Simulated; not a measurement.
Q: GaCo (CsCl type, Pm-3m) is relaxed with r²SCAN in a plane-wave PAW code. What lattice parameters of the conventional cell result?

A: a = 2.850 Å.

These are the values of the symmetrised cell.

Symmetry was held in the r²SCAN relaxation. Spin order of the final state: ferromagnetic, the only order run, not a proven ground state. The cell computed holds one magnetic atom, so no antiferromagnetic order was within reach. Other orbital occupations within this spin state were not tried.

Potentials: the later of the program's two PAW sets.
